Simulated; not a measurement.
Given:

GdB₂Ru₃:
```
GdB2Ru3
1.0
    5.49672     0.00000     0.00000
   -2.74836     4.76030     0.00000
    0.00000     0.00000     3.01661
Gd B Ru
1 2 3
Direct
  0.00000   0.00000   0.00000
  0.33333   0.66667   0.00000
  0.66667   0.33333   0.00000
  0.50000   0.00000   0.50000
  0.50000   0.50000   0.50000
  0.00000   0.50000   0.50000
```
The run is spin-polarised.

This is the r²SCAN-relaxed structure.

Problem. All from r²SCAN (plane waves, PAW), unless another level is named. Give the Bader charges.

Solution. Gd +1.51, B -0.31, Ru -0.30 e.

Space group P6/mmm. The workflow started from a Materials Project entry (that database holds measured and hypothetical structures alike); the Crystallography Open Database files this formula in space group No. 191, but the cells were not matched. Whether it is the stable phase at ambient conditions was not checked. Symmetry was held in the r²SCAN relaxation; its stability against distortions is not shown here. The cell holds one Gd atom, so all Gd moments are parallel by construction, with the small Ru moments against them; antiferromagnetic order between Gd atoms was not tried. Two collinear starts on coarse meshes ended in this same state, which is not a proven ground state. Caveat: open 4f shells can settle in a state that is not the lowest. Other orbital occupations within this spin state were not tried. No Hubbard U is applied. Spin–orbit coupling is left out wherever it is not named.

Potentials: the later of the program's two PAW sets.
